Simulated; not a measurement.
H4BrN in space group P4/nmm (No. 129; H on 8i, Br on 2c, N on 2a) at seven volumes, the unnamed program at the r²SCAN+D4 level (PAW), shape and atoms relaxed at each. One row is withheld.

```csv
V (Å³/atom),P (GPa),gap on the k-mesh (eV)
9.963,2.08,5.22
10.291,1.27,5.11
10.620,0.56,5.01
10.948,0.00,4.93
11.277,-0.43,4.87
11.605,-0.76,4.83
11.933,?,?
```

Task: Fit the shown pressures and predict the withheld one.

Result: P = (3/2)B₀(x^(7/2) − x^(5/2))[1 + (3/4)(B′ − 4)(x − 1)] with x = (V₀/V)^(2/3). Least squares on the six rows gives V₀ = 10.958 Å³/atom, B₀ = 16.2 GPa, B′ = 6.48. At V = 11.933, x = 0.9448 and P = -1.04 GPa. The run itself gave -1.01 GPa.

Task: Do the same for the gap.

Result: A parabola in y = ln(V/V₀) gives E_g = 4.93 + (-2.3)y + (8)y² eV; at y = 0.0852 that is 4.80 eV. The run gave 4.80 eV.

The first step of the workflow began from a Materials Project structure, measured or hypothetical; the Crystallography Open Database files this formula in space group No. 129, but the cells were not matched. Its standing as an ambient phase is unchecked. The r²SCAN+D4 relaxation kept the symmetry of its start; phonons on a q-mesh show no instability. Spin–orbit coupling is left out wherever it is not named.

Potentials: the later of the program's two PAW sets.
